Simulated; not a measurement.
# At (fcc)

Level of theory: DFT, r²SCAN, scalar-relativistic, no spin polarisation; plane waves to 600 eV with PAW datasets, Γ-centred 14×14×14 mesh, 0.05 eV Gaussian smearing; PAW files: the program's generated set soft_2.

```cif
data_structure
_symmetry_space_group_name_H-M 'P 1'
_symmetry_Int_Tables_number 1
_cell_length_a 3.9555
_cell_length_b 3.9555
_cell_length_c 3.9555
_cell_angle_alpha 60.000
_cell_angle_beta 60.000
_cell_angle_gamma 60.000
_cell_volume 43.76
loop_
_atom_site_label
_atom_site_type_symbol
_atom_site_fract_x
_atom_site_fract_y
_atom_site_fract_z
_atom_site_occupancy
At1 At 0.00000 0.00000 0.00000 1
```

At this volume the pressure is -2.1 GPa, so the search was stopped short, and this level's equilibrium lies at a smaller volume.

Path: Γ–X–U | K–Γ–L–W–X, with Γ = (0.000, 0.000, 0.000), X = (0.500, 0.000, 0.500), U = (0.625, 0.250, 0.625), K = (0.375, 0.375, 0.750), L = (0.500, 0.500, 0.500), W = (0.500, 0.250, 0.750) in reciprocal vectors of the calculation's cell.

Bands as a text map, energy in eV from the Fermi level (dashes), each leg drawn with the same width:
```
  2.86 |                                                
  2.57 |                                                
  2.29 |                                                
  2.00 |                                                
  1.71 |                                                
  1.43 |                                                
  1.14 |                                                
  0.86 |**                  ******                      
  0.57 | *                 * **   **                    
  0.29 |  *               *         *****               
  0.00 |---*-------------*--*----*-------**-------------
 -0.29 |    *                *           * *            
 -0.57 |  *  *        ***  *                *           
 -0.86 |      ********                    *            *
 -1.14 |        **                *          *    ***** 
 -1.43 |   *      *       * *              *  **** **   
 -1.71 |           **                             *     
 -2.00 |             *   *         *        *    *      
 -2.29 |    *         **   *                 *  *       
 -2.57 |                *                     ***       
 -2.86 |     *        *****         *        *   *      
 -3.14 |            **                      *     **    
 -3.43 |      ******                 *     *        ****
 -3.71 |                              *  **             
 -4.00 |                               **               
 -4.29 |                                                
 -4.57 |                                                
 -4.86 |                                                
        Γ      X      UK       Γ       L       W       X
```

Problem. By these bands, is it a metal or an insulator, and if it has a gap, where are the band edges on this path?

Solution. A metal: bands cross the Fermi level.

With 25 valence electrons in the calculation's cell and no magnetic order, the bands, two electrons each, can't all be full or empty: band theory demands a metal.

Scalar-relativistic only: spin–orbit splittings of the heavy atoms' levels are missing. The cutoff lies a little under the one recommended for one of the datasets.

The r2SCAN single point behind this took 57 s (wall time) on 2 threads (processor not recorded). The command was `dft run input.yaml --threads 2 --pin off --max-ram 2662MiB --backend cpu --events-out ev --progress --plain --runs-dir out`. The program was a development build.
